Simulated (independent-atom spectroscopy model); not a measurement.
**X-ray reflectivity of MgF₂ / Al₂O₃**

Model calculation of the specular X-ray reflectivity by Parratt recursion with Névot-Croce roughness and Henke factors; no beam divergence or background; θ is the grazing angle of incidence, not 2θ. Photon energy 6930.3 eV; layers from the top.

```tsv
layer	density (g/cm³)	thickness (nm)	roughness of its top (nm)
MgF₂	3.04	3.81	0.76
Al₂O₃	3.95	substrate	0.86
```

```
θ (°)  log₁₀ R
  0.1     0.00
 0.15    -0.01
  0.2    -0.01
 0.25    -0.02
  0.3    -0.03
 0.35    -0.62
  0.4    -1.27
 0.45    -1.72
  0.5    -2.09
 0.55    -2.42
  0.6    -2.72
 0.65    -2.99
  0.7    -3.20
 0.75    -3.35
  0.8    -3.46
 0.85    -3.53
  0.9    -3.59
 0.95    -3.65
    1    -3.70
 1.05    -3.77
  1.1    -3.84
 1.15    -3.92
  1.2    -4.00
 1.25    -4.10
  1.3    -4.20
 1.35    -4.31
  1.4    -4.43
 1.45    -4.56
  1.5    -4.69
 1.55    -4.84
  1.6    -4.99
 1.65    -5.14
  1.7    -5.30
 1.75    -5.47
  1.8    -5.63
 1.85    -5.80
  1.9    -5.96
 1.95    -6.10
    2    -6.24
 2.05    -6.36
```

The reflectivity stays below one half from 0.35° on. Away from its ends the grid shows no minima deeper than 0.02 in log₁₀ R, and log₁₀ R is -6.4 at 2.05°.
